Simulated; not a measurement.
## Cs2AgBiBr6: settings compared

Input:

```yaml
crystal:
  lattice:
    - [0.0, 5.672916, 5.672916]
    - [5.672916, 0.0, 5.672916]
    - [5.672916, 5.672916, 0.0]
  atoms:
    - { symbol: Bi, position: [0.0, 0.0, 0.0] }
    - { symbol: Ag, position: [0.5, 0.5, 0.5] }
    - { symbol: Cs, position: [0.25, 0.25, 0.25] }
    - { symbol: Cs, position: [0.75, 0.75, 0.75] }
    - { symbol: Br, position: [0.25055, 0.74945, 0.25055] }
    - { symbol: Br, position: [0.25055, 0.74945, 0.74945] }
    - { symbol: Br, position: [0.74945, 0.25055, 0.74945] }
    - { symbol: Br, position: [0.74945, 0.25055, 0.25055] }
    - { symbol: Br, position: [0.25055, 0.25055, 0.74945] }
    - { symbol: Br, position: [0.74945, 0.74945, 0.25055] }
  symmetry: { tolerance: 0.0003 }
kpoints:
  mp_grid: { grid: [3, 3, 3], shift: [0, 0, 0] }
magnetization:
  spin_polarized: false
scf:
  occupations: { method: fermi_dirac, width: 0.0232 }
hamiltonian:
  pseudopotentials: { kind: paw }
  xc: pbe
basis:
  ecutwfc: 420
output:
  forces: true
  stress: true
  eigenvalues: true
```

Run with:

```bash
dft run input.yaml --threads 1 --pin off --max-ram 2560MiB --backend cpu --events-out ev --progress --plain --runs-dir out
```

Origin of the cell: a database entry, scaled a little.

Output of this run (shortened):

```
Pseudopotentials: kind: paw
Pseudopotential: Bi, paw, valence charge 15, recommended cutoff 420 eV (normal), Bi.paw
Pseudopotential: Ag, paw, valence charge 19, recommended cutoff 420 eV (normal), Ag.paw
Pseudopotential: Cs, paw, valence charge 9, recommended cutoff 420 eV (normal), Cs.paw
Pseudopotential: Br, paw, valence charge 7, recommended cutoff 420 eV (normal), Br.paw
Functional definition: PBE
  exchange = pbe_x(kappa = kappa, mu = beta*pi^2/3)
  correlation = pbe_c(beta = beta)
Crystal: 10 atoms, lattice volume = 365.131 Å³
Basis set: ecut = 420 eV, 7119 PW (Γ), exchange–correlation on 108×108×108 points (8 copies of the dense FFT grid, shifted against one another)
Bands: 57, of which v1, the nominal top of the filled ones, is band 47 counted from 1 (46 counted from 0)
Symmetry: 48 space group operations
[… 10 lines left out …]
Initial density: superposition of atomic densities (neutral atoms: chi_scale 0, normalization atom), corrected by the library's trained network
Functional: x = pbe(κ = 0.804, μ = 0.219515), c = pbe(β = 0.066725)
SCF iter   1: F=—  HF=-48039.120003 eV  Δρ=7.22e-4  dr2=1.35e-3  defer=2
SCF iter   2: F=—  HF=-48039.127464 eV  Δρ=3.54e-4  dr2=6.34e-4  defer=16
SCF iter   3: F=—  HF=-48039.127560 eV  Δρ=1.25e-4  dr2=5.88e-5  defer=7
SCF iter   4: F=—  HF=-48039.127529 eV  Δρ=6.23e-5  dr2=1.64e-5  defer=7
SCF iter   5: F=—  HF=-48039.127540 eV  Δρ=2.39e-5  dr2=2.35e-6  defer=7
SCF iter   6: F=—  HF=-48039.127541 eV  Δρ=4.98e-6  dr2=1.43e-7  defer=7
SCF iter   7: F=-48039.127541 eV  HF=-48039.127541 eV  Δρ=1.55e-6  dr2=1.57e-8
SCF 1 converged in 7 iterations: F = -48039.127541 eV  dr2 = 1.57e-8
SCF converged after 7 iterations
Free energy (F): -48039.127541 eV
Harris-Foulkes:  -48039.127541 eV  (|F-HF|=2.87e-8)
Internal energy: -48039.127541 eV  (E = F + TS)
E sigma→0 (E₀):  -48039.127541 eV
Fermi energy:    4.651484 eV
--- Per-component energies (eV) ---
  E_band       = -823.893607
  E_kinetic    = 1913.589433
  E_local      = -8396.574377  (includes V_loc(G=0)·N_el)
  E_nonlocal   = 1128.222685
  E_hartree    = 3298.242250
  E_xc         = -2271.604333
  E_vxc        = -1252.738693  (∫ρ·V_xc dr)
  E_paw        = -38180.979945  (= ΣΔE_a)
  E_vpaw       = -812.873233  (= ΣTr[D̂ρ^β])
  E_aug_tail   = -0.000089  (compensation charges beyond the density's cutoff)
  E_ewald      = -5530.023166
  E_smearing   = -0.000000  (= −TS)
  Σ components = -48039.127541   (vs F -48039.127541, Δ=0.00e0)
--- Forces (eV/Å), atoms counted from 1 ---
  atom   1  Bi    -0.000000    -0.000000     0.000000
  atom   2  Ag     0.000000     0.000000     0.000000
  atom   3  Cs    -0.000000    -0.000000    -0.000000
  atom   4  Cs     0.000000    -0.000000    -0.000000
  atom   5  Br     0.000000     0.181335    -0.000000
  atom   6  Br    -0.181335    -0.000000    -0.000000
  atom   7  Br    -0.000000    -0.181335     0.000000
  atom   8  Br     0.181335    -0.000000     0.000000
  atom   9  Br    -0.000000     0.000000     0.181335
  atom  10  Br     0.000000    -0.000000    -0.181335
  max |Σ_I F_I| component: 1.01e-16 eV/Å
--- Stress (GPa, compression-positive) ---
        0.960820       0.000000       0.000000
       -0.000000       0.960820      -0.000000
       -0.000000      -0.000000       0.960820
  P = ⅓ Tr σ = 0.9608 GPa (9.608 kbar)
```

The same input was run again with these changes:

1. `total_charge` default → 1
2. `hamiltonian.xc` pbe → revpbe
3. `scf.mixing.algorithm` default → broyden; `scf.mixing.beta` default → 0.3; `scf.occupations.width` 0.0232 → default; `scf.occupations.method` fermi_dirac → tetrahedron_uncorrected
4. `scf.mixing.preconditioner` default → resta; `hamiltonian.hubbard` default → { sites: [{ species: Ag, l: d, u_eff: 2.0 }], double_counting: fll }; `scf.occupations.method` fermi_dirac → cold; `scf.occupations.width` 0.0232 → 0.1

```json
{"run": "base", "end": "converged", "SCF iterations": "7", "P (GPa)": "0.96", "max force component (eV/Å)": "0.181", "moment (μB)": "–", "ΔE(σ→0) (meV/atom)": "0"}
{"run": "1", "end": "converged", "SCF iterations": "9", "P (GPa)": "–", "max force component (eV/Å)": "0.059", "moment (μB)": "–", "ΔE(σ→0) (meV/atom)": "–"}
{"run": "2", "end": "converged", "SCF iterations": "8", "P (GPa)": "2.17", "max force component (eV/Å)": "0.149", "moment (μB)": "–", "ΔE(σ→0) (meV/atom)": "–"}
{"run": "3", "end": "converged", "SCF iterations": "8", "P (GPa)": "0.96", "max force component (eV/Å)": "0.181", "moment (μB)": "–", "ΔE(σ→0) (meV/atom)": "0.00"}
{"run": "4", "end": "converged", "SCF iterations": "9", "P (GPa)": "1.03", "max force component (eV/Å)": "0.128", "moment (μB)": "–", "ΔE(σ→0) (meV/atom)": "–"}
```

Energies are compared only where functional, datasets, charge and starting cell are the same.

Caveats of the base run: no spin-orbit coupling, though heavy elements are present.

Run 1: charged cell with a uniform background, whose pressure depends on convention; no moments, though an odd count or open d shells may carry them; the k mesh is coarse if the cell is a metal.
Run 2: forces of this functional can be a tenth off on datasets made under PBE.

Time of the base run: 8.2 s on 1 thread of Arm Neoverse V1, on a shared host, peak memory 0.59 GiB, from the program's own first density.
